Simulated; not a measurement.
A starting guess for CuI:

```yaml
crystal:
  lattice:
    - [3.38018, 0.00000, 0.00000]
    - [0.00000, 3.38018, 0.00000]
    - [0.00000, 0.00000, 3.38018]
  atoms:
    - { symbol: Cu, position: [0.00000, 0.00000, 0.00000] }
    - { symbol: I, position: [0.50000, 0.50000, 0.50000] }
```

### Question
What pressure does plane-wave PAW PBEsol find here?

### Answer
8.1 GPa.

### Question
Cell and atoms are relaxed under the start's symmetry. What changes?

### Answer
The volume grows by 13.2 % and the energy changes by -64 meV/atom; space group Pm-3m. Structure at the end of this first relaxation, on a coarse k-mesh:
```yaml
crystal:
  lattice:
    - [3.52332, 0.00000, 0.00000]
    - [0.00000, 3.52332, 0.00000]
    - [0.00000, 0.00000, 3.52332]
  atoms:
    - { symbol: Cu, position: [0.00000, 0.00000, 0.00000] }
    - { symbol: I, position: [0.50000, 0.50000, 0.50000] }
```

The cell is a constructed one: a structure type filled with these elements; neither database checked (COD, Materials Project) lists it. It is not the phase usual at ambient conditions (space group No. 216). Symmetry was held in the PBEsol relaxation; its stability against distortions is not shown here. The run is not spin-polarised. Scalar-relativistic: spin–orbit coupling is off unless named, which matters more the heavier the elements.

Potentials: the later of the program's two PAW sets.
